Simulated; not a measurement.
Relaxed-ion elastic tensor of Cs (bcc (W type), Im-3m) in GPa (Voigt order), PBEsol in a plane-wave PAW code; density 2.03 g/cm³, 108.63 Å³ per atom.

```json
[
 {"": "1", "1": "2.3", "2": "1.9", "3": "1.9", "4": "0.0", "5": "0.0", "6": "0.0"},
 {"": "2", "1": "1.9", "2": "2.3", "3": "1.9", "4": "0.0", "5": "0.0", "6": "0.0"},
 {"": "3", "1": "1.9", "2": "1.9", "3": "2.3", "4": "0.0", "5": "0.0", "6": "0.0"},
 {"": "4", "1": "0.0", "2": "0.0", "3": "0.0", "4": "1.6", "5": "0.0", "6": "0.0"},
 {"": "5", "1": "0.0", "2": "0.0", "3": "0.0", "4": "0.0", "5": "1.6", "6": "0.0"},
 {"": "6", "1": "0.0", "2": "0.0", "3": "0.0", "4": "0.0", "5": "0.0", "6": "1.6"}
]
```

### Question
Is the crystal mechanically stable?

### Answer
Yes: the smallest eigenvalue of C is 0.4 GPa.

### Question
Work out the Voigt, Reuss and Hill averages.

### Answer
K_V = 2.0, K_R = 2.0, K_H = 2.0; G_V = 1.1, G_R = 0.4, G_H = 0.7 GPa.

### Question
Give Young's modulus, Poisson's ratio, Pugh's ratio and the universal anisotropy index.

### Answer
E = 9KG/(3K + G) = 2.0 GPa; ν = 0.34; K/G = 2.74 (ductile by the Pugh limit of 1.75); A_U = 5G_V/G_R + K_V/K_R − 6 = 7.38.

### Question
Estimate the sound speeds and the Debye temperature.

### Answer
v_l = √((K + 4G/3)/ρ) = 1220 m/s, v_t = √(G/ρ) = 604 m/s, mean 678 m/s; Θ = (h/k)(3n/4πV)^(1/3) v_m = 42.3 K.

### Question
Give the Zener ratio and Young's modulus along [100], [110] and [111].

### Answer
A = 2C44/(C11 − C12) = 8.02; 1/E = S11 − 2(S11 − S12 − S44/2)Γ with Γ = 0, 1/4, 1/3 gives 0.6, 1.6, 3.8 GPa.

### Question
Solve the Christoffel equation for the three sound speeds along [100], [110], [111].

### Answer
Eigenvalues of C_ijkl n_j n_l equal ρv². In km/s, slowest first: [100] 0.89, 0.89, 1.06; [110] 0.32, 0.89, 1.35; [111] 0.58, 0.58, 1.44.

The cell was relaxed with PBEsol under the symmetry of its start. As this level gives no gap, shear constants depend on the k-mesh and smearing (Fermi–Dirac, 0.1 eV here). Spin–orbit coupling is left out wherever it is not named.

Potentials: the earlier of the program's two PAW sets. The files were generated under PBE; for other functionals the program regenerates the frozen cores, and for LDA and PBEsol the local potential too.
